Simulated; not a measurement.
Values for one crystal, relaxed and computed with an electronic-structure code at the r²SCAN level (PAW); other levels are named.

- Volume per atom = 16.60 Å³
- Electronic character = metallic (no gap)
- Density of states at the Fermi level = 1.0 states/eV per atom (mean over ±0.08 eV)
- Formation energy from the elements (no fitted shifts) = -0.35 eV/atom

Task: Which compound is it?
A) PrSn3, Cu3Au type
B) SrTl, CsCl type
C) GdIr3, Cu3Au type
D) Zr3Tl, Cu3Au type

Result: C, GdIr3, Cu3Au type

Space group Pm-3m (Cu3Au type). The workflow started from a Materials Project entry (that database holds measured and hypothetical structures alike); the Crystallography Open Database copy checked does not list it. With Gd and Ir taken as one species the cell has the higher symmetry Fm-3m, so it may be an ordered model of a mixed-site phase. Its standing as an ambient phase is unchecked. The cell was relaxed with r²SCAN under the symmetry of its start; its stability against distortions is not shown here. Magnetic state: ferromagnetic. Of 4 collinear starts compared on coarse meshes, the antiferromagnetic one with q = (1 1 1)/2 came out slightly lower in energy, so the ferromagnetic state used here is probably not the ground state at this level. Caveat: open 4f shells can settle in a state that is not the lowest. Other orbital occupations within this spin state were not tried. No Hubbard U is applied. The references are the lowest solids computed at this level, not always the standard phases. Spin–orbit coupling is left out wherever it is not named.

Potentials: the later of the program's two PAW sets.
